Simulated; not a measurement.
ZrCl2:
```yaml
crystal:
  lattice:
    - [1.70247, 0.98292, 6.74107]
    - [-1.70247, 0.98292, 6.74107]
    - [0.00000, -1.96585, 6.74107]
  atoms:
    - { symbol: Zr, position: [0.99992, 0.99992, 0.99992] }
    - { symbol: Cl, position: [0.58198, 0.58198, 0.58198] }
    - { symbol: Cl, position: [0.75121, 0.75121, 0.75121] }
```

Relaxed with r²SCAN. Special points in fractions of this cell's reciprocal vectors: Γ (0.000, 0.000, 0.000); T (0.500, 0.500, 0.500); H2 (0.819, 0.181, 0.500); H0 (0.500, -0.181, 0.181); L (0.500, 0.000, 0.000); S0 (0.340, -0.340, 0.000); S2 (0.660, 0.000, 0.340); F (0.500, 0.000, 0.500).

Question: List the band energies nearest the valence-band maximum at these points for plane-wave PAW r²SCAN.

Answer: In eV from the valence-band maximum; about four levels below and three above (degenerate sets whole), none deeper than 8.9 eV; points with the same levels are listed once.

```
k                           below                above
--  -----------------------------  -------------------
Γ   -4.77 -4.77 -4.55 -4.55 -0.66  1.37 1.37 2.33 2.33
T   -4.80 -4.80 -4.51 -4.51 -0.26  1.33 1.33 2.35 2.35
H2        -6.18 -5.88 -5.43 -0.02       2.24 2.66 3.19
L         -5.54 -5.23 -4.77 -1.07       2.78 3.12 3.32
S0         -6.18 -5.86 -5.44 0.00       2.24 2.65 3.17
F         -5.48 -5.47 -4.87 -1.05       2.60 3.17 3.46
```

Space group R3m. The workflow started from a Materials Project entry (that database holds measured and hypothetical structures alike); the Crystallography Open Database files this formula in space group No. 160, but the cells were not matched. Whether it is the stable phase at ambient conditions was not checked. The r²SCAN relaxation kept the symmetry of its start; whether a distortion lowers the energy is not shown. The run is not spin-polarised. A crystal of weakly bound layers computed without a dispersion correction: the cell and the soft elastic constants depend strongly on that. Spin–orbit coupling is left out wherever it is not named.

Potentials: the later of the program's two PAW sets.
